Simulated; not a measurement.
A starting guess for Mg:

```yaml
crystal:
  lattice:
    - [3.20930, 0.00000, 0.00000]
    - [-1.60465, 2.77934, 0.00000]
    - [0.00000, 0.00000, 5.21060]
  atoms:
    - { symbol: Mg, position: [0.33333, 0.66667, 0.25000] }
    - { symbol: Mg, position: [0.66667, 0.33333, 0.75000] }
```

**Question.** What pressure does PBEsol in a plane-wave PAW code find here?

**Answer.** -1.2 GPa.

**Question.** Cell and atoms are relaxed under the start's symmetry. What changes?

**Answer.** The volume shrinks by 3.2 % and the energy changes by -4 meV/atom; space group P6_3/mmc. Structure at the end of this first relaxation, on a coarse k-mesh:
```yaml
crystal:
  lattice:
    - [3.19120, 0.00000, 0.00000]
    - [-1.59560, 2.76366, 0.00000]
    - [0.00000, 0.00000, 5.09875]
  atoms:
    - { symbol: Mg, position: [0.33333, 0.66667, 0.25000] }
    - { symbol: Mg, position: [0.66667, 0.33333, 0.75000] }
```

The PBEsol relaxation kept the symmetry of its start.

Potentials: the earlier of the program's two PAW sets. The files were generated under PBE; for other functionals the program regenerates the frozen cores, and for LDA and PBEsol the local potential too.
